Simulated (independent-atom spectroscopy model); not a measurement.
**Ion backscattering of GdSi₂Re₄**

Material: GdSi₂Re₄, density 14.109 g/cm³ (from a DFT-relaxed cell). Simulated ion backscattering from a thin film (Rutherford cross sections with L'Ecuyer screening, mean atomic weights, no energy loss or resonances); ideal resolution, and atoms about as light as the ion give no peak.

Conditions: 2 MeV ⁴He ions, scattering angle 170°.

| energy (keV) | assignment | relative intensity | kinematic factor | cross section (b/sr) |
| --- | --- | --- | --- | --- |
| 1131 | Si | 1.7 | 0.5657 | 0.247 |
| 1808 | Gd | 18.3 | 0.9039 | 5.31 |
| 1836 | Re | 100.0 | 0.9182 | 7.28 |

Q: How do the shares of the listed intensity compare with the atomic fractions?

A: Re: 83.4 % of the intensity, 57.1 % of the atoms; Gd: 15.2 % of the intensity, 14.3 % of the atoms; Si: 1.4 % of the intensity, 28.6 % of the atoms. The Rutherford cross section grows roughly as Z².
